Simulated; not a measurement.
K2H4Pt, in the lowest of the structures calculated here: P4₂/mnm (No. 136), tP14; a = 5.582 Å, b = 5.582 Å, c = 8.109 Å, α = 90.00°, β = 90.00°, γ = 90.00°; K 4d (0.000, 0.500, 0.250); H 4f (0.209, 0.209, 0.000); H 4e (0.000, 0.000, 0.203); Pt 2a (0.000, 0.000, 0.000). All values below come from r2SCAN (plane waves to 500 eV, PAW, scalar-relativistic). Element references, the lowest calculated here: K (C2/m, a slightly distorted form of the ambient bcc structure), Pt (Fm-3m), H (Pa-3, a generated molecular cell); gases are represented by their molecular solids.

Total energies (eV/atom, σ → 0; comparable only within this code, potentials and settings):

```
phase             E (eV/atom)
----------------  -----------
K2H4Pt (P4₂/mnm)    -2241.281
K (C2/m)            -1542.479
Pt (Fm-3m)         -12536.789
H (Pa-3)              -15.945
```

### Question
What is the formation energy of this P4₂/mnm form of K2H4Pt from the elements?

### Answer
E_f = -2241.281 − [2 × (-1542.479) + 4 × (-15.945) + 1 × (-12536.789)] / 7 = -0.49 eV/atom (-3.4 eV per formula unit).

Static energies, no anion corrections, no zero-point energy. Values are rounded to 0.01 eV/atom. Spin-orbit coupling is missing from these energies, which matters for elements this heavy. The compounds carry no spin polarisation.
